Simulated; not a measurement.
Consider the following.

MgTiNO:
Space group P4/mmm (No. 123); a = 2.983 Å, b = 2.983 Å, c = 4.364 Å, α = 90.00°, β = 90.00°, γ = 90.00°

```json
[
 {"atom": "Ti", "site": "1a", "symmetry": "4/mmm", "x": "0.0000", "y": "0.0000", "z": "0.0000"},
 {"atom": "N", "site": "1c", "symmetry": "4/mmm", "x": "0.5000", "y": "0.5000", "z": "0.0000"},
 {"atom": "Mg", "site": "1d", "symmetry": "4/mmm", "x": "0.5000", "y": "0.5000", "z": "0.5000"},
 {"atom": "O", "site": "1b", "symmetry": "4/mmm", "x": "0.0000", "y": "0.0000", "z": "0.5000"}
]
```

This is the PBE-relaxed structure.

All from PBE (plane waves, PAW), unless another level is named. Predict the electronic character.

metallic (no gap).

Give the density of states at the Fermi level.

0.37 states/eV per atom (mean over ±0.08 eV).

What about the formation energy from the elements (no fitted shifts)?

-191 kJ/mol of atoms.

The start of the workflow was typed in or built on a structure type; neither database checked (COD, Materials Project) lists it. Whether it is the stable phase at ambient conditions was not checked. Symmetry was held in the PBE relaxation; whether a distortion lowers the energy is not shown. The workflow began spin-polarised and lost its moments. The compound may be a true metal, but semilocal functionals without U, or a wrong spin order, can also close a gap. The references are the lowest solids computed at this level, not always the standard phases (solids in place of the gases).

Potentials: the later of the program's two PAW sets.
